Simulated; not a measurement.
### Question
Free-standing sheets of CaO, P-3m1 layer and SrTe, P-3m1 layer are relaxed with DFT-PBE with PAW potentials. Aligned at the vacuum level, what band offsets and what type of junction result?

### Answer
CaO: VBM -4.19, CBM -1.38 eV; SrTe: VBM -5.20, CBM -2.21 eV. Valence offset 1.01 eV (CaO higher), conduction offset 0.83 eV (SrTe lower): type II (staggered).

Mismatch of the primitive lattice constants: 3.887 against 5.562 Å, 30.1 %.

Natural alignment of Kohn–Sham levels: no interface dipole, strain or quasiparticle shift.

All cells were relaxed under the symmetry of their starts (and spin orders); stability against distortions was not tested throughout. Scalar-relativistic: spin–orbit coupling is off unless named, which matters more the heavier the elements. Constructed layers (a layer type filled with these elements): CaO, P-3m1 layer; SrTe, P-3m1 layer.

Potentials: the later of the program's two PAW sets.

Edges and masses are those of Kohn–Sham bands, whose gap is no quasiparticle gap.
